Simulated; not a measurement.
Relaxed Sb2Te3 (Bi2Te3 type, space group R-3m):

```xyz
5
Lattice="2.1381 1.2344 9.9416 -2.1381 1.2344 9.9416 0.0000 -2.4688 9.9416" Properties=species:S:1:pos:R:3 pbc="T T T"
Sb     0.0000     0.0000    11.9018
Sb     0.0000     0.0000    17.9230
Te     0.0000     0.0000     0.0000
Te     0.0000     0.0000     6.2682
Te     0.0000     0.0000    23.5567
```

In each cell atom 5 (Te, nearest neighbour Sb at 3.005 Å; its periodic images, 4.28 Å or more away, move with it) moves by s·(-0.711, 0.411, -0.570) (towards the nearest neighbour), the rest being held.

Calculation: PBE-D3(BJ) (plane waves to 420 eV, PAW, scalar-relativistic). k mesh 7×7×7 (Γ-centred), Fermi-Dirac smearing 0.05 eV. Energies are smeared free energies. As the smearing reaches across the gap at some points, energies and forces of such displacements shift with the k mesh and the smearing. Sb2Te3 was relaxed with its symmetry unable to fall. Spin-orbit coupling is left out, though Sb and Te are heavy. ΔE is measured from the undisplaced structure.

The scan covers s from -0.600 to 0.600 Å in 11 points.

Is the energy the same for displacements of ±0.600 Å, and if not, which side lies higher?

Not even: the positive side lies higher at ±0.600 Å. With its periodic images moving along, the atom's site symmetry in this cell is 3m.

What is the energy change at s = 0.600 Å?

1307 meV/cell.

What force acts on the atom along the line at s = -0.600 Å?

1.35 eV/Å.

What is the force constant k = d²E/ds² of this move at s = 0?

4.07 eV/Å².

(A displaced cell: forces are minus the slopes of the energy, force constants its curvatures, and phonons follow from these.)
